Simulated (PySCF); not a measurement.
A molecule has these computed properties:

```
Quantity                                                                                               Value
------------------------------------------------------------------------------------------------  ----------
mean static polarisability (PBE/def2-TZVPD, PySCF; gas phase, geometry B3LYP-D3(BJ)/def2-TZVP)    17.8 bohr³
orbital gap (PBE/def2-TZVPD, PySCF; gas phase, geometry B3LYP-D3(BJ)/def2-TZVP)                      8.17 eV
highest occupied level (PBE/def2-TZVPD, PySCF; gas phase, geometry B3LYP-D3(BJ)/def2-TZVP)         -15.66 eV
highest occupied level (ωB97X/def2-TZVPD, PySCF; gas phase, geometry B3LYP-D3(BJ)/def2-TZVP)       -19.92 eV
orbital gap (ωB97X/def2-TZVPD, PySCF; gas phase, geometry B3LYP-D3(BJ)/def2-TZVP)                   15.76 eV
mean static polarisability (ωB97X/def2-TZVPD, PySCF; gas phase, geometry B3LYP-D3(BJ)/def2-TZVP)  17.3 bohr³
```

Question: To which candidate do these values belong?
A. CH5O+ (SMILES C[OH2+])
B. C2H5Zn+ (SMILES C[CH2][Zn+])
C. HO2Si+ (SMILES O=[Si]=[OH+])
D. C2H5N (SMILES C=NC)

Answer: A, CH5O+ (SMILES C[OH2+]). The others differ: C2H5Zn+ (SMILES C[CH2][Zn+]) has mean static polarisability 54.2 bohr³ (ωB97X/def2-TZVPD, PySCF; gas phase, geometry B3LYP-D3(BJ)/def2-SVP) and mean static polarisability 53.4 bohr³ (PBE/def2-TZVPD, PySCF; gas phase, geometry PBE0-D3(BJ)/def2-SVP); HO2Si+ (SMILES O=[Si]=[OH+]) has orbital gap 3.68 eV (PBE/def2-TZVPD, PySCF) and mean static polarisability 26.3 bohr³ (PBE/def2-TZVPD, PySCF); C2H5N (SMILES C=NC) has highest occupied level -5.91 eV (PBE/def2-TZVPD, PySCF; gas phase, geometry PBE0-D3(BJ)/def2-TZVP) and mean static polarisability 37.7 bohr³ (PBE/def2-TZVPD, PySCF; gas phase, geometry PBE0-D3(BJ)/def2-TZVP).
